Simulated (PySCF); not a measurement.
A molecule has these computed properties:

| Quantity | Value |
|---|---|
| orbital gap (B3LYP/def2-TZVPD, PySCF; gas phase, geometry PBE0-D3(BJ)/def2-SVP) | 5.83 eV |
| dipole moment (B3LYP/def2-TZVPD, PySCF; gas phase, geometry PBE0-D3(BJ)/def2-SVP) | 2.03 D |
| mean static polarisability (B3LYP/def2-TZVPD, PySCF; gas phase, geometry PBE0-D3(BJ)/def2-SVP) | 64.3 bohr³ |
| highest occupied level (PBE/def2-TZVPD, PySCF; gas phase, geometry PBE0-D3(BJ)/def2-SVP) | -6.08 eV |
| highest occupied level (B3LYP/def2-TZVPD, PySCF; gas phase, geometry PBE0-D3(BJ)/def2-SVP) | -6.98 eV |
| orbital gap (PBE/def2-TZVPD, PySCF; gas phase, geometry PBE0-D3(BJ)/def2-SVP) | 4.30 eV |
| dipole moment (PBE/def2-TZVPD, PySCF; gas phase, geometry PBE0-D3(BJ)/def2-SVP) | 2.01 D |
| mean static polarisability (PBE/def2-TZVPD, PySCF; gas phase, geometry PBE0-D3(BJ)/def2-SVP) | 65.8 bohr³ |

Task: Identify it.
A. C2H6Be (SMILES [CH3][Be][CH3])
B. CuI (SMILES [Cu][I])
C. C2H5I (SMILES CCI)
D. C2H3AuN (SMILES C[N+]#[C-]->[Au], multiplicity 2)

Result: C, C2H5I (SMILES CCI). The others differ: CuI (SMILES [Cu][I]) has orbital gap 1.93 eV (PBE/def2-TZVPD, PySCF; gas phase, geometry PBE0-D3(BJ)/def2-TZVP) and dipole moment 3.81 D (PBE/def2-TZVPD, PySCF; gas phase, geometry PBE0-D3(BJ)/def2-TZVP); C2H3AuN (SMILES C[N+]#[C-]->[Au], multiplicity 2), run at a geometry that is not an energy minimum, has dipole moment 5.53 D (B3LYP/def2-TZVPD, PySCF; gas phase, geometry B3LYP-D3(BJ)/def2-SVP) and dipole moment 5.41 D (PBE/def2-TZVPD, PySCF; gas phase, geometry B3LYP-D3(BJ)/def2-SVP); C2H6Be (SMILES [CH3][Be][CH3]) has dipole moment 0.00 D (PBE/def2-TZVPD, PySCF; gas phase, geometry r2SCAN-D4/def2-TZVP) and mean static polarisability 44.8 bohr³ (PBE/def2-TZVPD, PySCF; gas phase, geometry r2SCAN-D4/def2-TZVP).
